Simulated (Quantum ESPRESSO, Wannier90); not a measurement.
## Sr₂TiO₄ (I4/mmm), plane waves to Wannier functions

```xyz
7
Lattice="0.0000 -3.8962 0.0000 3.8962 0.0000 0.0000 -1.9481 1.9481 6.2972" Properties=species:S:1:pos:R:3 pbc="T T T"
Sr    -1.9481     1.9481     1.8306
Sr     1.9481    -1.9481    -1.8306
Ti     0.0000     0.0000     0.0000
O      0.0000     0.0000    -1.9902
O      0.0000     0.0000     1.9902
O      0.0000    -1.9481     0.0000
O      1.9481     0.0000     0.0000
```

Cell from Materials Project (mp-5532), symmetrised, no further relaxation. COD (Crystallography Open Database) has an entry of this formula and space group (matched by these alone). Computed values, not measurements, from PBEsol: Quantum ESPRESSO (norm-conserving PseudoDojo potentials, cutoff 68 Ry, spinors with spin-orbit coupling) on a Γ-centred 4×4×4 mesh, then Wannier90. Density: 8×8×8 mesh, cold smearing 0.01 Ry.

A tight-binding model is made by disentanglement and projection with no localisation steps (num_iter = 0), so the 34 orbitals stay atom-like: hydrogen-like Ti: d; O: p, axes along x, y, z; frozen window up to 3.50 eV relative to the valence-band maximum. It follows pw.x to 3.0 meV rms for states up to 3.0 eV relative to the valence-band maximum. Matrix elements depend on this choice of orbitals and windows.

The 30 largest hoppings ⟨m,0|H|n,R⟩ between different sites (one of each Hermitian pair; signs follow the real orbitals' lobes; the list may end inside a set of equal values):

```csv
m,n,R,distance of the centres (Å),t (eV),Im t (eV)
O4 pz↑,Ti3 dz2↑,0 0 0,2.10,-2.241,0.000
O4 pz↓,Ti3 dz2↓,0 0 0,2.10,-2.241,0.000
O5 pz↑,Ti3 dz2↑,0 0 0,2.10,2.241,0.000
O5 pz↓,Ti3 dz2↓,0 0 0,2.10,2.241,0.000
O6 py↑,Ti3 dx2-y2↑,0 0 0,1.95,2.153,0.000
O6 py↓,Ti3 dx2-y2↓,0 0 0,1.95,2.153,0.000
O7 px↑,Ti3 dx2-y2↑,0 0 0,1.95,2.153,0.000
O7 px↓,Ti3 dx2-y2↓,0 0 0,1.95,2.153,0.000
O7 px↑,Ti3 dx2-y2↑,0 1 0,1.95,-2.153,0.000
O7 px↓,Ti3 dx2-y2↓,0 1 0,1.95,-2.153,0.000
O6 py↑,Ti3 dx2-y2↑,1 0 0,1.95,-2.153,0.000
O6 py↓,Ti3 dx2-y2↓,1 0 0,1.95,-2.153,0.000
O6 px↑,Ti3 dxy↑,0 0 0,1.95,1.289,0.000
O6 px↓,Ti3 dxy↓,0 0 0,1.95,1.289,0.000
O7 py↑,Ti3 dxy↑,0 0 0,1.95,-1.289,0.000
O7 py↓,Ti3 dxy↓,0 0 0,1.95,-1.289,0.000
O7 py↑,Ti3 dxy↑,0 1 0,1.95,1.289,0.000
O7 py↓,Ti3 dxy↓,0 1 0,1.95,1.289,0.000
O6 px↑,Ti3 dxy↑,1 0 0,1.95,-1.289,0.000
O6 px↓,Ti3 dxy↓,1 0 0,1.95,-1.289,0.000
O6 pz↑,Ti3 dyz↑,0 0 0,1.95,1.285,0.000
O6 pz↓,Ti3 dyz↓,0 0 0,1.95,1.285,0.000
O7 pz↑,Ti3 dxz↑,0 0 0,1.95,-1.285,0.000
O7 pz↓,Ti3 dxz↓,0 0 0,1.95,-1.285,0.000
O7 pz↑,Ti3 dxz↑,0 1 0,1.95,1.285,0.000
O7 pz↓,Ti3 dxz↓,0 1 0,1.95,1.285,0.000
O6 pz↑,Ti3 dyz↑,1 0 0,1.95,-1.285,0.000
O6 pz↓,Ti3 dyz↓,1 0 0,1.95,-1.285,0.000
O6 py↑,Ti3 dz2↑,0 0 0,1.95,1.226,0.000
O6 py↓,Ti3 dz2↓,0 0 0,1.95,1.226,0.000
```
